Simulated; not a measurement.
# Relaxation of TlInSb2

Method: DFT r2SCAN, scalar-relativistic, plane waves, PAW. (500 eV cutoff, 12×12×12 k-mesh, Gaussian smearing of 0.10 eV, no spin polarisation)

What was changed in InGaAs2: As → Sb, Ga → Tl on all its sites, cell and atoms relaxed.

Spin–orbit coupling is left out, which can shift energies with elements as heavy as these.

Command:

```bash
dft run input.yaml --threads 1 --pin off --max-ram 2560MiB --backend cpu --events-out ev --progress --plain --runs-dir out
```

Input:

```yaml
crystal:
  lattice:
    - [2.3439053258, 1.3532543708, 7.6386832104]
    - [-2.3439053258, 1.3532543708, 7.6386832104]
    - [0.0, -2.7065087415, 7.6386832104]
  atoms:
    - { symbol: In, position: [0.6253184456, 0.6253184456, 0.6253184456] }
    - { symbol: Tl, position: [0.1250997579, 0.1250997579, 0.1250997579] }
    - { symbol: Sb, position: [-0.0016100675, -0.0016100675, -0.0016100675] }
    - { symbol: Sb, position: [0.501192864, 0.501192864, 0.501192864] }
basis:
  ecutwfc: 500
kpoints:
  mp_grid: { grid: [12, 12, 12] }
hamiltonian:
  xc: r2scan
scf:
  occupations: { method: gaussian, width: 0.1 }
output:
  forces: true
  stress: true
  eigenvalues: true
relax:
  adjacent_minimum: "off"
  f_tol: 0.01
  max_steps: 60
  cell: { stress_tol: 0.1 }
```

F is the free energy. Steps run on the plane waves of an earlier cell, but the last one, and at times one on the way, on a freshly chosen basis, so a repeated geometry can differ a little in energy.

Steps:

| step | F − F(1) (eV) | largest force component (eV/Å) | V (Å³/atom) | P (GPa) |
| --- | --- | --- | --- | --- |
| 1 | 0.0000 | 0.050 | 36.344 | -0.01 |
| 2 | 0.0000 | 0.056 | 36.332 | 0.00 |
| 3 | -0.0003 | 0.003 | 36.335 | 0.00 |
| 4 | -0.0003 | 0.003 | 36.335 | 0.00 |

Relaxed structure:

```yaml
crystal:
  lattice:
    - [2.34237, 1.35237, 7.64697]
    - [-2.34237, 1.35237, 7.64697]
    - [0.00000, -2.70474, 7.64697]
  atoms:
    - { symbol: In, position: [0.62524, 0.62524, 0.62524] }
    - { symbol: Tl, position: [0.12482, 0.12482, 0.12482] }
    - { symbol: Sb, position: [0.99858, 0.99858, 0.99858] }
    - { symbol: Sb, position: [0.50136, 0.50136, 0.50136] }
```

The structure is trigonal, space group R3m (No. 160). Conventional cell: a = 4.685 Å, b = 4.685 Å, c = 22.941 Å, α = 90.00°, β = 90.00°, γ = 120.00°. In (site symmetry 3m) has 4 Sb at 2.84 to 2.86 Å as nearest neighbours. Around Tl (site symmetry 3m) lie 4 Sb at 2.88 to 2.90 Å. Sb (site symmetry 3m) is surrounded by 3 In at 2.86 Å and 1 Tl at 2.90 Å. Around Sb (site symmetry 3m) lie 1 In at 2.84 Å and 3 Tl at 2.88 Å.

The run converged. Time: 18 min on 1 thread of Intel(R) Xeon(R) Processor @ 2.50GHz (Skylake/Cascade Lake) (shared host), peak memory 1.3 GiB.